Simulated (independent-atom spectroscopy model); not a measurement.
**Ion backscattering of SmMoBrO₄**

Material: SmMoBrO₄, density 4.864 g/cm³ (from a DFT-relaxed cell). Calculated for a thin film: kinematic factor at the mean atomic weight, Rutherford cross section in the laboratory frame with L'Ecuyer screening, area = atoms × cross section. Energy loss, isotope splitting and nuclear resonances are left out, resolution is ideal, and atoms about as light as the ion give no peak.

Input settings:

```yaml
task: "rbs"
elements: ["Sm", "Mo", "Br", "O"]
counts: [1, 1, 1, 4]
density: 4.864   # g/cm^3
ion: "He"
ion_energy: 1.5   # MeV
scattering_angle: 170   # deg
```

Conditions: 1.5 MeV ⁴He ions, scattering angle 170°.

| energy (keV) | assignment | relative intensity | kinematic factor | cross section (b/sr) |
| --- | --- | --- | --- | --- |
| 544 | O | 6.0 | 0.3625 | 0.132 |
| 1229 | Br | 32.0 | 0.8195 | 2.83 |
| 1271 | Mo | 46.1 | 0.8473 | 4.07 |
| 1350 | Sm | 100.0 | 0.8997 | 8.83 |
